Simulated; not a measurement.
CaS:
```xyz
2
Lattice="0.0000 2.8493 2.8493 2.8493 0.0000 2.8493 2.8493 2.8493 0.0000" Properties=species:S:1:pos:R:3 pbc="T T T"
Ca     0.0000     0.0000     0.0000
S      2.8493     2.8493     2.8493
```

Relaxed with HSE06. Special points in fractions of this cell's reciprocal vectors: Γ (0.000, 0.000, 0.000); X (0.500, 0.000, 0.500); U (0.625, 0.250, 0.625); K (0.375, 0.375, 0.750); L (0.500, 0.500, 0.500); W (0.500, 0.250, 0.750).

List the band energies nearest the valence-band maximum at these points for HSE06 in a plane-wave PAW code.

In eV from the valence-band maximum; about four levels below and three above (degenerate sets whole), none deeper than 8.9 eV; points with the same levels are listed once.

| k | below | above |
|---|---|---|
| Γ | 0.00 0.00 0.00 | 5.17 5.48 5.48 5.48 |
| X | -2.54 -0.91 -0.91 | 3.41 7.11 7.13 |
| U | -2.26 -2.03 -1.11 | 4.84 7.88 7.90 |
| L | -3.37 -1.21 -1.21 | 6.17 7.65 7.88 7.88 |
| W | -1.96 -1.96 -1.67 | 6.14 6.14 7.35 |

Space group Fm-3m (rock salt). The HSE06 relaxation kept the symmetry of its start. The hybrid was solved on a coarse mesh, the path and, where they were found, the r²SCAN edge points; its band edges are the extreme levels among these.

Potentials: the later of the program's two PAW sets.
